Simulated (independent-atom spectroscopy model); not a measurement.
Model calculation of the refractive index n = 1 − δ + i β from Henke atomic scattering factors, independent atoms; the tables cover 30 eV to 30 keV.

The intended calculation: KTlCo₄Se₄, density 6.553 g/cm³, photon energy 17479.3 eV.

**Question.** The run returned δ = 3.838e-03 and β = 2.576e-04. What was wrong with the input?

**Answer.** The density was typed in kg/m³, 1000 times too large, and δ and β scale with it. The sound input gives δ = 3.838e-06 and β = 2.576e-07. The typed input was:

```yaml
formula: KTlCo4Se4
density: 6553   # g/cm3
photon_energy: 17479.3   # eV
```
